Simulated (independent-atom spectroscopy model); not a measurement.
Ce₃NdC₈: ion backscattering

Material: Ce₃NdC₈, density 5.96 g/cm³ (from a DFT-relaxed cell). Calculated for a thin film: kinematic factor at the mean atomic weight, Rutherford cross section in the laboratory frame with L'Ecuyer screening, area = atoms × cross section. Energy loss, isotope splitting and nuclear resonances are left out, resolution is ideal, and atoms about as light as the ion give no peak.

Conditions: 2 MeV ⁷Li ions, scattering angle 160°.

```
energy (keV)  assignment  relative intensity  kinematic factor  cross section (b/sr)
         148           C                 1.3            0.0740                0.0504
        1647          Ce               100.0            0.8233                  10.2
        1656          Nd                35.7            0.8279                  10.9
```

Task: How do the shares of the listed intensity compare with the atomic fractions?

Result: Ce: 73.0 % of the intensity, 25.0 % of the atoms; Nd: 26.0 % of the intensity, 8.3 % of the atoms; C: 1.0 % of the intensity, 66.7 % of the atoms. The Rutherford cross section grows roughly as Z².
